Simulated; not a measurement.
ZnGeP$_{2}$ (chalcopyrite)

```
ZnGeP2
1.0
   -2.71208     2.71208     5.35482
    2.71208    -2.71208     5.35482
    2.71208     2.71208    -5.35482
Zn Ge P
2 2 4
Direct
  0.75000   0.25000   0.50000
  0.00000   0.00000   0.00000
  0.25000   0.75000   0.50000
  0.50000   0.50000   0.00000
  0.12664   0.12500   0.50164
  0.62336   0.62500   0.49836
  0.37500   0.87336   0.99836
  0.87500   0.37664   0.00164
```

The slice is a (001) plane (indices of the conventional cell) through the point (0.875, 0.377, 0.002) (fractional), spanned by u = [101] and v = [011] in vectors of this cell: u (5.42 Å) and v (5.42 Å, at 90° to u). It covers one period; positions are fractions (u, v).

These are PBEsol (plane waves to 420 eV, PAW, scalar-relativistic) values and carry that method's errors. k mesh 9×9×9. Near the nuclei the fields are pseudised (PAW); where an atom keeps semicore shells as valence, they peak there. Relaxed ZnGeP2 has the space group of a phase filed in the COD or a table of measured cells, and wasn't matched to it further. The PAW data are the program's earlier set. ZnGeP2 was relaxed with its symmetry unable to fall.

Three fields on this plane, each scaled to ten steps between its own extremes (0 low, 9 high; the total valence density on a logarithmic scale, the potential cut 8 eV below its top; x marks points blanked near nuclei; v = 0 in the bottom row):

Map A
```
|xxxxxx321000000000000000123xxxxx|
|xxxxxx321000000000000000123xxxxx|
|xxxxxx321000000000000000123xxxxx|
|xxxxx32110000000000000001123xxxx|
|xxxx2211100000000000000011122xxx|
|22222111100000000000000011112222|
|11111111000000000000000001111111|
|01111110000111000001110000111111|
|00000000011111111111111100000000|
|00000000111112222222111110000000|
|00000000111223xxxxx3221110000000|
|000000001123xxxxxxxxx32110000000|
|00000000123xxxxxxxxxxx3210000000|
|00000000123xxxxxxxxxxx3210000000|
|00000000123xxxxxxxxxxx3210000000|
|00000000123xxxxxxxxxxx3210000000|
|00000000013xxxxxxxxxxx3100000000|
|00000000012xxxxxxxxxxx2100000000|
|00000000002xxxxxxxxxxx2000000000|
|000000000013xxxxxxxxx31000000000|
|0000000000024xxxxxxx420000000000|
|0000000000012579x975210000000000|
|11100000000012455542100000000011|
|22210000000001223221000000000122|
|55421000000000111110000000001245|
|99742100000000000000000000012479|
|xxxx4100000000000000000000014xxx|
|xxxxx31000000000000000000013xxxx|
|xxxxxx100000000000000000001xxxxx|
|xxxxxx210000000000000000012xxxxx|
|xxxxxx310000000000000000013xxxxx|
|xxxxxx321000000000000000123xxxxx|
```

Map B
```
|xxxxxx047899999999999998740xxxxx|
|xxxxxx157899999999999998751xxxxx|
|xxxxxx257889999999999988752xxxxx|
|xxxxx14678889999999998887641xxxx|
|xxxx1456778899999999988776541xxx|
|00124566777889999999887777654210|
|44566677777788888888877777766654|
|77777777777777777777777777777777|
|88888777777666554556677777778888|
|99988877776643100013466777788899|
|99998887765410xxxxx0145677888999|
|999998887641xxxxxxxxx14678889999|
|99999988763xxxxxxxxxxx3678899999|
|99999998751xxxxxxxxxxx1578999999|
|99999998740xxxxxxxxxxx0478999999|
|99999998740xxxxxxxxxxx0478999999|
|99999988640xxxxxxxxxxx0468899999|
|99999888640xxxxxxxxxxx0468889999|
|99998887652xxxxxxxxxxx2567888999|
|998888776530xxxxxxxxx03567788889|
|8888777665420xxxxxxx024566777888|
|8888776655543100x001345556677888|
|77777665555554433344555555667777|
|66666655555666666666665555566666|
|33455555556677777777766555555543|
|00023455566777888887776655543200|
|xxxx0345667778888888777665430xxx|
|xxxxx03567778889998888776530xxxx|
|xxxxxx256788899999998887652xxxxx|
|xxxxxx046788999999999887640xxxxx|
|xxxxxx046889999999999988640xxxxx|
|xxxxxx047899999999999998740xxxxx|
```

Map C
```
|xxxxxx964210000000000012469xxxxx|
|xxxxxx964210000000000012469xxxxx|
|xxxxxx853211000000000112358xxxxx|
|xxxxx86432110000000001123468xxxx|
|xxxx7654321100000000011234567xxx|
|45555433221110000000111223345555|
|23333322221111000001111222233333|
|11112222222221111111222222222111|
|00111112222333222223332222111110|
|00001112233445444445443322111000|
|00000112335677xxxxx7765332110000|
|000001123468xxxxxxxxx86432110000|
|00000112358xxxxxxxxxxx8532110000|
|00000012469xxxxxxxxxxx9642100000|
|00000012469xxxxxxxxxxx9642100000|
|00000012469xxxxxxxxxxx9642100000|
|00000012369xxxxxxxxxxx9632100000|
|00000011357xxxxxxxxxxx7531100000|
|00000001246xxxxxxxxxxx6421000000|
|000000012346xxxxxxxxx64321000000|
|0000000012346xxxxxxx643210000000|
|0000000011234555x555432110000000|
|11111000011233344433321100001111|
|22221110001112222222111000111222|
|33332211000011111111100001122333|
|55544321100000000000000011234455|
|xxxx6432100000000000000012346xxx|
|xxxxx64321000000000000012346xxxx|
|xxxxxx642100000000000001246xxxxx|
|xxxxxx753110000000000011357xxxxx|
|xxxxxx853210000000000012358xxxxx|
|xxxxxx964210000000000012469xxxxx|
```

Task: Assign the maps to these fields: density of the lowest conduction band (whole band as if filled, smooth part); density of the highest valence band (whole band, smooth part); electrostatic potential energy of an electron, from the cell's mean.

Result: A is the density of the lowest conduction band (whole band as if filled, smooth part); B is the electrostatic potential energy of an electron, from the cell's mean; C is the density of the highest valence band (whole band, smooth part).
